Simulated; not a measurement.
# Pressure against volume in Na₂Te

The cell was reached from a generator's guess, though it ends in a space group that the part of the Crystallography Open Database at hand lists for this formula.

Theory: DFT PBE, scalar-relativistic, plane waves, PAW. Cutoff 420 eV, Γ-centred 6×6×4 mesh (6-atom cell), Gaussian smearing of 0.02 eV, no spin polarisation.

```yaml
crystal:
  lattice:
    - [0.00000, 3.66575, 3.66575]
    - [3.66575, 0.00000, 3.66575]
    - [3.66575, 3.66575, 0.00000]
  atoms:
    - { symbol: Na, position: [0.75000, 0.75000, 0.75000] }
    - { symbol: Na, position: [0.25000, 0.25000, 0.25000] }
    - { symbol: Te, position: [0.00000, 0.00000, 0.00000] }
```

The cell was set to several volumes, with shape and atoms relaxed at each where symmetry leaves them free. Pressure is positive in compression, and energies count from the lowest row.

| row | V (Å³/atom) | P (GPa) | ΔE (meV/atom) | gap on mesh (eV) |
| --- | --- | --- | --- | --- |
| 1 | 28.899 | 3.22 | 35.4 | 2.38 |
| 2 | 29.884 | 2.21 | 18.8 | 2.29 |
| 3 | 30.869 | ? | ? | ? |
| 4 | 31.854 | 0.62 | 1.9 | 2.11 |
| 5 | 32.839 | 0.00 | 0.0 | 2.03 |
| 6 | 33.825 | -0.53 | 1.7 | 1.95 |
| 7 | 34.810 | -0.98 | 6.4 | 1.88 |
| 8 | 36.123 | -1.49 | 16.6 | 1.80 |

Question: Find B = −V·ΔP/ΔV from rows 4 and 6 and from rows 1 and 2, and from the two its slope B′ and its value B0 at zero pressure.

Answer: Rows 4 and 6 give −(31.854 + 33.825)/2 × (-0.53 − (0.62))/(33.825 − 31.854) = 19.2 GPa at a mean pressure of 0.04 GPa. Rows 1 and 2 give −(28.899 + 29.884)/2 × (2.21 − (3.22))/(29.884 − 28.899) = 30.1 GPa at a mean pressure of 2.71 GPa. So B′ = (30.1 − 19.2)/(2.71 − (0.04)) = 4.08 and B0 = 19.2 − 4.08 × (0.04) = 19.0 GPa. A third-order Birch–Murnaghan fit to all the energies gives B0 = 19.1 GPa and B′ = 4.3.

Question: Estimate the pressure and energy of row 3.

Answer: From row 5, V0 = 32.839 × (1 + (0.00)/19.0) = 32.839 Å³/atom. Murnaghan's form P = (B0/B′)·[(V0/V)^B′ − 1] gives (19.0/4.08) × [(32.839/30.869)^4.08 − 1] = 1.34 GPa; the computed pressure is 1.35 GPa, so the estimate is off by -0.01 GPa. The work of compression from row 4, with the mean of the two pressures, gives ΔE = 1.9 + (1.34 + 0.62)/2 × (31.854 − 30.869)/160.2 × 1000 = 7.9 meV/atom (1 eV/Å³ = 160.2 GPa); the computed value is 7.9 meV/atom.

Question: Fit the gap against pressure through the other rows and estimate it at the computed pressure of row 3.

Answer: Over the 7 rows the mean pressure is 0.4357 GPa and the mean gap is 2.063 eV. The sums of products of deviations are S_xx = 17.77 and S_xy = 2.183, so the slope is 2.183/17.77 = 0.1228 (r = 1.00, rms misfit 0.02 eV). At 1.35 GPa the line gives 2.063 + (0.1228) × (1.35 − 0.4357) = 2.18 eV. The computed value is 2.20 eV, so the line is off by -0.02 eV, no more than the largest miss among the fitted rows (0.03 eV).

These runs have no spin–orbit coupling, which can matter for Te. Kohn–Sham gaps at this level usually fall short of measured ones. The missing spin–orbit coupling can work the other way here. All volumes keep the k mesh of the relaxed cell. A later test with randomly moved atoms came back to the same energy, though modes that don't fit the test's cell weren't probed.

Wall times with 6 atoms in the input, where recorded: PBE cell relaxation (2 runs), 46 to 47 s each; PBE fixed-volume relaxation (7 runs), 44 to 51 s each. They ran on one thread of Arm Neoverse V1. Launch command: `dft run input.yaml --threads 1 --pin off --max-ram 2560MiB --backend cpu --events-out ev --progress --plain --runs-dir out`. This isn't a like-for-like benchmark. The hosts were shared with other jobs. The program was a development build.
